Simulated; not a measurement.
## TiPbO3 (cubic perovskite): energy over volume and axial ratio

TiPbO3 (cubic perovskite)

Space group Pm-3m (No. 221); a = 3.919 Å, b = 3.919 Å, c = 3.919 Å, α = 90.00°, β = 90.00°, γ = 90.00°

| atom | site | symmetry | x | y | z |
|---|---|---|---|---|---|
| Pb | 1a | m-3m | 0.0000 | 0.0000 | 0.0000 |
| Ti | 1b | m-3m | 0.5000 | 0.5000 | 0.5000 |
| O | 3c | 4/mm.m | 0.0000 | 0.5000 | 0.5000 |

The relaxed cell is deformed in two ways at once: its volume V is scaled, and at that volume it is stretched along z (the c axis of the conventional cell) so that c/a changes. Fractional atomic positions are held.

These are PBEsol (plane waves to 420 eV, PAW, scalar-relativistic) values and carry that method's errors. k mesh 9×9×9 (Γ-centred), Fermi-Dirac smearing 0.05 eV. Energies are smeared free energies. Compression counts positive. Spin-orbit coupling is left out, though Pb is heavy. This is a high-temperature form of TiPbO3. TiPbO3 is run without spin polarisation. TiPbO3 was relaxed with its symmetry unable to fall. The zero of ΔE is the relaxed starting cell.

ΔE (meV/atom), with V/V₀ across and (c/a)/(c/a)₀ down:

```tsv
(c/a)/(c/a)₀ \ V/V₀	0.960	0.973	0.987	1.000	1.013	1.027	1.040
0.960	22.2	14.7	10.2	8.4	9.2	12.4	17.8
0.973	16.6	9.4	5.1	3.6	4.7	8.1	13.7
0.987	13.4	6.4	2.3	0.9	2.1	5.7	11.4
1.000	12.4	5.4	1.3	0.0	1.3	4.9	10.6
1.013	13.4	6.3	2.2	0.8	2.0	5.6	11.4
1.027	16.2	9.0	4.8	3.2	4.3	7.7	13.4
1.040	20.8	13.3	8.8	7.1	7.9	11.2	16.6
```

P (GPa), with V/V₀ across and (c/a)/(c/a)₀ down:

```
(c/a)/(c/a)₀ \ V/V₀  0.960  0.973  0.987  1.000  1.013  1.027  1.040
-------------------  -----  -----  -----  -----  -----  -----  -----
0.960                  9.0    6.0    3.1    0.5   -2.0   -4.3   -6.4
0.973                  8.7    5.7    2.8    0.2   -2.3   -4.5   -6.7
0.987                  8.6    5.5    2.7    0.1   -2.4   -4.7   -6.8
1.000                  8.5    5.5    2.6    0.0   -2.4   -4.7   -6.8
1.013                  8.6    5.5    2.7    0.1   -2.4   -4.7   -6.8
1.027                  8.7    5.7    2.8    0.2   -2.3   -4.6   -6.7
1.040                  9.0    5.9    3.1    0.4   -2.1   -4.3   -6.5
```

Summary:

```
Property                                                                                            Value
-----------------------------------------------------  --------------------------------------------------
Shear modulus C′ = (C11 − C12)/2 (fit, atoms clamped)                                              96 GPa
Lowest place on the grid                                V/V₀ = 1.000, (c/a)/(c/a)₀ = 1.000 (0.0 meV/atom)
Highest place on the grid                              V/V₀ = 0.960, (c/a)/(c/a)₀ = 0.960 (22.2 meV/atom)
```

The 49 points together took roughly 7 core-minutes.

(A scan under strain: stresses follow from slopes of the energy per volume, elastic moduli from its curvatures.)
